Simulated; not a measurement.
Polymorphs of Si, each relaxed with PBE in a plane-wave PAW code:

A: Ia-3
a = b = c = 6.660 Å, α = β = γ = 90.00°

```csv
atom,site,symmetry,x,y,z
Si,16c,.3.,0.1013,0.1013,0.1013
```

B: Fd-3m, a = b = c = 14.744 Å, α = β = γ = 90.00°

C: P4_32_12
a = 5.6801 Å, b = 5.6801 Å, c = 6.8262 Å, α = 90.00°, β = 90.00°, γ = 90.00°

```tsv
atom	site	symmetry	x	y	z
Si	4a	..2	0.0805	0.0805	0.0000
Si	8b	1	0.1654	0.3718	0.2414
```

Problem. Order them by energy per atom at 0 K (lowest first) at the level PBE.

Solution. A (+0 meV/atom), C (+10 meV/atom), B (+181 meV/atom)

Problem. Give each one's gap.

Solution. A no gap; B 0.54 eV; C 1.10 eV.

Typed or built starts, not in the databases checked: C. Not the usual ambient phase: A; B; C. All cells were relaxed under the symmetry of their starts (and spin orders); stability against distortions was not tested throughout.

Energies hold the estimated change up to a 700 eV cutoff; steps of a few meV lie near the error of the meshes.

Potentials: the earlier of the program's two PAW sets.
